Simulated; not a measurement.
Task: Each is relaxed and computed with r²SCAN (plane waves, PAW). Which is the only metal?
A) AlGaAs2, R3m (Al on 3a, Ga on 3a, As on 3a, As on 3a)
B) SrAs2Rh2, I4/mmm (Sr on 2a, As on 4e, Rh on 4d)
C) SrTiO3, cubic perovskite
D) BAs, P4_2/mnm (B on 4g, As on 4f)

Result: B, SrAs2Rh2, I4/mmm (Sr on 2a, As on 4e, Rh on 4d). SrAs2Rh2: metal; BAs: gap 0.89 eV (indirect); SrTiO3: gap 2.26 eV (indirect); AlGaAs2: gap 1.34 eV (direct). Typed or built starts, not in the databases checked: BAs, P4_2/mnm (B on 4g, As on 4f). Not the usual ambient phase: BAs, P4_2/mnm (B on 4g, As on 4f). Standing as an ambient phase not checked: SrAs2Rh2, I4/mmm (Sr on 2a, As on 4e, Rh on 4d); AlGaAs2, R3m (Al on 3a, Ga on 3a, As on 3a, As on 3a). Perhaps ordered models of mixed-site phases: AlGaAs2, R3m (Al on 3a, Ga on 3a, As on 3a, As on 3a). All cells were relaxed under the symmetry of their starts (and spin orders); stability against distortions was not tested throughout. Rows with no word on spin ran without spin polarisation. Scalar-relativistic: spin–orbit coupling is off unless named, which matters more the heavier the elements.

Potentials: the later of the program's two PAW sets.
